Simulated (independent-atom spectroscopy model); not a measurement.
## Th₂CrN₃: electron-excited X-ray lines

Material: Th₂CrN₃, density 10.476 g/cm³ (from a DFT-relaxed cell). Calculated thin-foil intensities (RBEB ionisation, xraylib yields and rates) for an ideal detector. Only a fixed set of main lines is modelled (Kα, Kβ; from Sc Lℓ, Lη, Lα, Lβ1-4,6,15, Lγ1-3; from Gd Mα and Mβ, which are rough), and Siegbahn partners within 80 eV are merged at their weighted mean. Lines under 0.5 % are left out.

Conditions: 300 keV beam, spectrum up to 10 keV.

Peaks as energy (keV) (assignment, relative intensity): 0.392 (N Kα1,2, 35.2), 0.500 (Cr Lℓ, 2.2), 0.510 (Cr Lη, 0.66), 0.572 (Cr Lα1,2, 14.1), 0.581 (Cr Lβ1, 4.4), 0.652 (Cr Lβ3,4, 0.99), 2.996 (Th Mα1,2, 100.0), 3.147 (Th Mβ, 58.5), 5.412 (Cr Kα1,2, 28.8), 5.947 (Cr Kβ1,3, 3.7).

Task: How do the shares of the listed intensity compare with the atomic fractions?

Result: Th: 63.8 % of the intensity, 33.3 % of the atoms; Cr: 22.1 % of the intensity, 16.7 % of the atoms; N: 14.2 % of the intensity, 50.0 % of the atoms. Ionisation cross sections and fluorescence yields differ from line to line.
